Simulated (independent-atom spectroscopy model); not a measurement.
CaPb₃: X-ray fluorescence

Material: CaPb₃, density 9.391 g/cm³ (from a cell in the Crystallography Open Database). Simulated primary fluorescence of a thick homogeneous sample (Sherman equation, xraylib cascade cross sections); no secondary enhancement or detector response. Only a fixed set of main lines is modelled (Kα, Kβ; from Sc Lℓ, Lη, Lα, Lβ1-4,6,15, Lγ1-3; from Gd Mα and Mβ, which are rough), and Siegbahn partners within 80 eV are merged at their weighted mean. Lines under 1 keV or 0.3 % are left out.

Conditions: 17.479 keV photons, incidence 90°, take-off 30° from the surface.

```tsv
energy (keV)	assignment	relative intensity	depth (μm)
2.347	Pb Mα1,2	3.0	0.57
2.444	Pb Mβ	1.9	0.62
9.184	Pb Lℓ	4.6	2.5
10.450	Pb Lα2	11.2	3.1
10.551	Pb Lα1	100.0	3.1
11.349	Pb Lη	1.9	3.5
12.142	Pb Lβ6	1.8	3.9
12.307	Pb Lβ4	6.6	4.0
12.614	Pb Lβ1	82.8	4.1
12.620	Pb Lβ2,15	28.1	4.1
12.794	Pb Lβ3	7.7	4.2
14.765	Pb Lγ1	12.9	3.2
15.097	Pb Lγ2	1.4	3.3
15.216	Pb Lγ3	1.4	2.7
```

The depth is the 1/e sampling depth of each line in this geometry.

No peak is listed for Ca: its lines are not excited, lie outside the range or fall under the cut.
